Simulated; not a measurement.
Question: Each is relaxed and computed with DFT-r²SCAN with PAW potentials. Which is the only one with a gap?
A. EuZn2P2, P-3m1 (Eu on 1a, Zn on 2d, P on 2d), run ferromagnetic and without a Hubbard U
B. InP, P4_2/mnm (In on 4g, P on 4f)
C. RbP2Ir2, I4/mmm (Rb on 2a, P on 4e, Ir on 4d)
D. NbP, P-6m2 (Nb on 1a, P on 1f)

Answer: B, InP, P4_2/mnm (In on 4g, P on 4f). InP: gap 1.17 eV; EuZn2P2: metal in this ferromagnetic run without a U, though the real compound is an antiferromagnetic semiconductor; NbP: metal; RbP2Ir2: metal. The 4f shell is in the valence, and the state reached may lie above the lowest one. Spin orders computed, not proven ground states: EuZn2P2, P-3m1 (Eu on 1a, Zn on 2d, P on 2d) ferromagnetic. Constructed cells (a structure type filled with these elements, in neither database checked): NbP, P-6m2 (Nb on 1a, P on 1f). Typed or built starts, not in the databases checked: InP, P4_2/mnm (In on 4g, P on 4f). Not the usual ambient phase: InP, P4_2/mnm (In on 4g, P on 4f). Standing as an ambient phase not checked: EuZn2P2, P-3m1 (Eu on 1a, Zn on 2d, P on 2d); RbP2Ir2, I4/mmm (Rb on 2a, P on 4e, Ir on 4d). All cells were relaxed under the symmetry of their starts (and spin orders); stability against distortions was not tested throughout. Rows with no word on spin ran without spin polarisation. No Hubbard U is applied. Spin–orbit coupling is left out wherever it is not named.

Potentials: the later of the program's two PAW sets.
